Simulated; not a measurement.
Na2S:
```yaml
crystal:
  lattice:
    - [0.00000, 3.26142, 3.26142]
    - [3.26142, 0.00000, 3.26142]
    - [3.26142, 3.26142, 0.00000]
  atoms:
    - { symbol: Na, position: [0.25000, 0.25000, 0.25000] }
    - { symbol: Na, position: [0.75000, 0.75000, 0.75000] }
    - { symbol: S, position: [0.00000, 0.00000, 0.00000] }
```

Relaxed with HSE06. Special points in fractions of this cell's reciprocal vectors: Γ (0.000, 0.000, 0.000); X (0.500, 0.000, 0.500); U (0.625, 0.250, 0.625); K (0.375, 0.375, 0.750); L (0.500, 0.500, 0.500); W (0.500, 0.250, 0.750).

List the band energies nearest the valence-band maximum at these points for the unnamed program at the HSE06 level (PAW).

In eV from the valence-band maximum; about four levels below and three above (degenerate sets whole), none deeper than 8.9 eV; points with the same levels are listed once.

```tsv
k	below	above
Γ	0.00 0.00 0.00	3.51 8.94 8.94 8.94
X	-1.58 -0.51 -0.51	4.78 7.17 9.88
U	-1.32 -1.00 -0.39	5.52 7.62 9.21
L	-1.77 -0.15 -0.15	5.93 7.59 8.27 8.27
W	-1.09 -1.09 -0.63	5.79 8.47 8.49 8.49
```

Space group Fm-3m (anti-fluorite). Symmetry was held in the HSE06 relaxation. The hybrid was solved on a coarse mesh, the path and, where they were found, the r²SCAN edge points; its band edges are the extreme levels among these.

Potentials: the later of the program's two PAW sets.
